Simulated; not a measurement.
FePt:
```
CELL_PARAMETERS angstrom
      2.73023     0.00000     0.00000
      0.00000     2.73023     0.00000
      0.00000     0.00000     3.73032
ATOMIC_POSITIONS crystal
  Fe 0.00000 0.00000 0.00000
  Pt 0.50000 0.50000 0.50000
```
The run started spin-polarised and ended ferromagnetic.

Relaxed with r²SCAN. Special points in fractions of this cell's reciprocal vectors: Γ (0.000, 0.000, 0.000); X (0.000, 0.500, 0.000); M (0.500, 0.500, 0.000); Z (0.000, 0.000, 0.500); R (0.000, 0.500, 0.500); A (0.500, 0.500, 0.500).

Question: List the band energies nearest the Fermi level at these points for the unnamed program at the r²SCAN level (PAW).

Answer: In eV from the Fermi level; about four levels below and three above (degenerate sets whole), none deeper than 8.9 eV; … stands for higher levels left out; points with the same levels are listed once.

```tsv
k	below	above
Γ ↑	-2.81 -0.98 -0.98 -0.86	2.22 9.75 11.91 11.91
X ↑	-3.22 -2.96 -1.89 -0.59	1.90 10.54 10.55
M ↑	-2.13 -1.24 -1.24 -1.16	0.36 1.52 1.52
Z ↑	-2.99 -2.43 -2.43 -1.06	15.84 15.93 …
R ↑	-1.06 -0.92 -0.77 -0.58	4.52 6.70 16.64
A ↑	-4.45 -4.45 -3.47 -2.13 -2.05	0.37 6.83 6.83
Γ ↓	-2.49 -2.49 -0.89 -0.79	1.00 2.00 2.00
X ↓	-2.70 -1.52 -1.11 -0.65	1.05 1.13 2.43
M ↓	-6.81 -5.29 -5.29 -5.04	1.06 1.35 1.35
Z ↓	-2.09 -2.09 -1.50 -0.74	0.65 0.76 0.76
R ↓	-2.33 -1.05 -0.64 -0.23	1.09 1.82 1.99
A ↓	-1.80 -1.63 -1.34 -1.34	1.07 1.32 1.93
```

Space group P4/mmm (L1₀ or tetragonal B2). Symmetry was held in the r²SCAN relaxation. The final state is ferromagnetic, chosen from 5 collinear starts compared on coarse meshes (ties went to the first, and starts can fall back to one state), not a proven ground state. Textbook magnetic order: ferromagnetic. Other orbital occupations within this spin state were not tried. For itinerant 3d metals, meta-GGAs of the SCAN family and hybrids are commonly reported to give too large moments. Scalar-relativistic: spin–orbit coupling is off unless named, which matters more the heavier the elements.

Potentials: the earlier of the program's two PAW sets. The files were generated under PBE; for other functionals the program regenerates the frozen cores, and for LDA and PBEsol the local potential too.
